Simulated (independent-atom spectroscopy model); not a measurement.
# X-ray fluorescence of SrCa₂Te₃O₉

Material: SrCa₂Te₃O₉, density 4.171 g/cm³ (from a DFT-relaxed cell). Calculated with the Sherman equation for a thick sample under monochromatic light: primary fluorescence only, ideal detector. Only a fixed set of main lines is modelled (Kα, Kβ; from Sc Lℓ, Lη, Lα, Lβ1-4,6,15, Lγ1-3; from Gd Mα and Mβ, which are rough), and Siegbahn partners within 80 eV are merged at their weighted mean. Lines under 1 keV or 0.3 % are left out.

Conditions: 22.163 keV photons, incidence 45°, take-off 45° from the surface.

```
energy (keV)  assignment  relative intensity  depth (μm)
       3.690    Ca Kα1,2                0.69         4.3
       3.768    Te Lα1,2                 1.2         4.5
       4.029      Te Lβ1                0.80         5.3
       4.101    Te Lβ3,4                0.51         4.2
      14.142    Sr Kα1,2               100.0          29
      15.832    Sr Kβ1,3                19.4          36
      16.085      Sr Kβ2                 2.6          37
```

The depth is the 1/e sampling depth of each line in this geometry.

No peak is listed for O: its lines are not excited, lie outside the range or fall under the cut.
